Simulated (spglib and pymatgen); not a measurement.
**Au₂S in Pn-3m**

```cif
data_Au4S2
_chemical_formula_sum 'S2 Au4'
_space_group_name_H-M_alt 'Pn-3m :1'
_space_group_IT_number 224
_space_group_name_Hall 'P 4n 2 3 -1n'
_cell_length_a 5.27398
_cell_length_b 5.27398
_cell_length_c 5.27398
_cell_angle_alpha 90.000
_cell_angle_beta 90.000
_cell_angle_gamma 90.000
loop_
_atom_site_label
_atom_site_type_symbol
_atom_site_symmetry_multiplicity
_atom_site_Wyckoff_symbol
_atom_site_fract_x
_atom_site_fract_y
_atom_site_fract_z
_atom_site_occupancy
S1 S 2 a 0.00000 0.00000 0.00000 1
Au1 Au 4 c 0.75000 0.75000 0.75000 1
```

Problem. How many optical modes are there at Γ, of which symmetry, and which show in IR and Raman spectra?

Solution. Point group m-3m, 6 atoms in the primitive cell, 18 modes. Γ = T2g + A2u + Eu + 3T1u + T2u. Acoustic: T1u. IR active: 2T1u. Raman active: T2g. Silent: A2u + Eu + T2u. (Labels as in phonopy's character tables, standard setting.)

The structure is the DFT-relaxed one (GGA, GGA+U or r2SCAN) of Materials Project entry mp-947. By spglib and pymatgen, symprec 0.01 Å.
